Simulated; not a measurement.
With r²SCAN in a plane-wave PAW code, TaRu in the CsCl type structure (Pm-3m) relaxes to a = 3.154 Å. Against the elements it lies at -0.32 eV/atom, with no fitted shifts.

Electronic character: metallic (no gap). Gap from r²SCAN with spin–orbit coupling: none (metallic).

The bulk modulus is 268 GPa. Bader charges are Ru -1.18, Ta +1.18 e.

The workflow started from an entry of the Crystallography Open Database (COD), which files this formula under 2 space groups. Whether it is the stable phase at ambient conditions was not checked. Symmetry was held in the r²SCAN relaxation; its stability against distortions is not shown here. The run is not spin-polarised. The references are the lowest solids computed at this level, not always the standard phases. Scalar-relativistic: spin–orbit coupling is off unless named, which matters more the heavier the elements.

Potentials: the later of the program's two PAW sets.
